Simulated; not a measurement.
With PBE in a plane-wave PAW code, LaCl₃ in the hexagonal phase (P6_3/m; La on 2c, Cl on 6h) relaxes to a = 7.607 Å, c = 4.378 Å. Cl has 3 nearest neighbours from 2.96 Å (trigonal pyramidal). Its formation energy from the elements is -2.42 eV/atom, with no fitted shifts.

The Kohn–Sham gap is 3.68 eV (indirect). The valence maximum lies at M and the conduction minimum at A.

The first step of the workflow began from a Materials Project structure, measured or hypothetical; the Crystallography Open Database copy checked does not list it. Its standing as an ambient phase is unchecked. The PBE relaxation kept the symmetry of its start; whether a distortion lowers the energy is not shown. The references are the lowest solids computed at this level, not always the standard phases (solids in place of the gases). Scalar-relativistic: spin–orbit coupling is off unless named, which matters more the heavier the elements.

Potentials: the later of the program's two PAW sets.
